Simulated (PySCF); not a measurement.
A molecule has these computed properties:

```
Quantity                                                                                              Value
-----------------------------------------------------------------------------------------------  ----------
mean static polarisability (PBE/def2-TZVP, PySCF; gas phase, geometry B3LYP-D3(BJ)/def2-SVP)     69.4 bohr³
dipole moment (M06-2X/def2-TZVP, PySCF; gas phase, geometry B3LYP-D3(BJ)/def2-SVP)                   1.90 D
orbital gap (PBE/def2-TZVP, PySCF; gas phase, geometry B3LYP-D3(BJ)/def2-SVP)                       4.71 eV
mean static polarisability (M06-2X/def2-TZVP, PySCF; gas phase, geometry B3LYP-D3(BJ)/def2-SVP)  65.8 bohr³
highest occupied level (M06-2X/def2-TZVP, PySCF; gas phase, geometry B3LYP-D3(BJ)/def2-SVP)        -7.64 eV
highest occupied level (PBE/def2-TZVP, PySCF; gas phase, geometry B3LYP-D3(BJ)/def2-SVP)           -5.19 eV
orbital gap (M06-2X/def2-TZVP, PySCF; gas phase, geometry B3LYP-D3(BJ)/def2-SVP)                    8.82 eV
dipole moment (PBE/def2-TZVP, PySCF; gas phase, geometry B3LYP-D3(BJ)/def2-SVP)                      1.87 D
```

Task: Identify it.
A. C3H7NOSi (SMILES C1=CO[SiH2]NC1)
B. C4H8BN (SMILES CB1C=N[C@H]1C)
C. CH2FNO2Si (SMILES N#CO[Si@@H](O)F)
D. C3H6BFO (SMILES C=CB(F)CO)

Result: A, C3H7NOSi (SMILES C1=CO[SiH2]NC1). The others differ: CH2FNO2Si (SMILES N#CO[Si@@H](O)F) has highest occupied level -7.50 eV (PBE/def2-TZVP, PySCF) and orbital gap 6.47 eV (PBE/def2-TZVP, PySCF); C3H6BFO (SMILES C=CB(F)CO) has orbital gap 3.34 eV (PBE/def2-TZVP, PySCF; gas phase, geometry ωB97X-D3(BJ)/def2-SVP) and highest occupied level -5.98 eV (PBE/def2-TZVP, PySCF; gas phase, geometry ωB97X-D3(BJ)/def2-SVP); C4H8BN (SMILES CB1C=N[C@H]1C) has dipole moment 1.17 D (PBE/def2-TZVP, PySCF; gas phase, geometry PBE0-D3(BJ)/def2-SVP) and orbital gap 3.33 eV (PBE/def2-TZVP, PySCF; gas phase, geometry PBE0-D3(BJ)/def2-SVP).
